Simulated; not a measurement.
BaSe:
```xyz
2
Lattice="0.0000 3.3235 3.3235 3.3235 0.0000 3.3235 3.3235 3.3235 0.0000" Properties=species:S:1:pos:R:3 pbc="T T T"
Ba     0.0000     0.0000     0.0000
Se     3.3235     3.3235     3.3235
```

Tensor components refer to the Cartesian frame of this cell.

Task: Give the high-frequency dielectric tensor and the Born effective charge tensors of the independent atoms from DFPT, r²SCAN in a plane-wave PAW code.

Result: 
ε∞:
```
4.75  0.00  0.00
0.00  4.75  0.00
0.00  0.00  4.75
```
Z* of atom 1 (Ba), rows: field, columns: displacement, in e:
```
2.53  0.00  0.00
0.00  2.53  0.00
0.00  0.00  2.53
```
Z* of atom 2 (Se), rows: field, columns: displacement, in e:
```
-2.53   0.00   0.00
 0.00  -2.53   0.00
 0.00   0.00  -2.53
```

Static charges for comparison (Bader): Ba1 +1.45, Se2 -1.45 e. Born charges measure polarisation by displacement and can exceed these by far.

Space group Fm-3m (rock salt). The r²SCAN relaxation kept the symmetry of its start. Scalar-relativistic: spin–orbit coupling is off unless named, which matters more the heavier the elements.

Potentials: the later of the program's two PAW sets.
